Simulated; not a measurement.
Polymorphs of Ga2O3, each relaxed with PBEsol (plane waves, PAW):

A: C2/m
a = 12.2788 Å, b = 3.0474 Å, c = 5.8097 Å, α = γ = 90.00°, β = 103.71°

```tsv
atom	site	symmetry	x	y	z
Ga	4i	m	0.1588	0.5000	0.3145
Ga	4i	m	0.0904	0.0000	0.7953
O	4i	m	0.4963	0.0000	0.2559
O	4i	m	0.1732	0.0000	0.5628
O	4i	m	0.1653	0.0000	0.1095
```

B: La2O3 or Ni2Al3 type (P-3m1)
a = b = 2.9934 Å, c = 6.9697 Å, α = β = 90.00°, γ = 120.00°

```csv
atom,site,symmetry,x,y,z
Ga,2d,3m.,0.3333,0.6667,0.2002
O,1a,-3m.,0.0000,0.0000,0.0000
O,2d,3m.,0.6667,0.3333,0.3050
```

C: corundum (R-3c)
a = b = 5.001 Å, c = 13.449 Å, α = β = 90.00°, γ = 120.00°

```csv
atom,site,symmetry,x,y,z
Ga,12c,3.,0.0000,0.0000,0.1443
O,18e,.2,0.3028,0.3028,0.7500
```

### Question
Order them by energy per atom at 0 K (lowest first) at the level PBEsol.

### Answer
A (+0 meV/atom), C (+7 meV/atom), B (+152 meV/atom)

### Question
Give each one's gap.

### Answer
A 2.22 eV; B 2.47 eV; C 2.70 eV.

Constructed cells (a structure type filled with these elements, in neither database checked): B. Not the usual ambient phase: B. Unstable at this level: B. All cells were relaxed under the symmetry of their starts (and spin orders); stability against distortions was not tested throughout. Spin–orbit coupling is left out wherever it is not named.

Energies hold the estimated change up to a 700 eV cutoff; steps of a few meV lie near the error of the meshes.

Potentials: the earlier of the program's two PAW sets. The files were generated under PBE; for other functionals the program regenerates the frozen cores, and for LDA and PBEsol the local potential too.
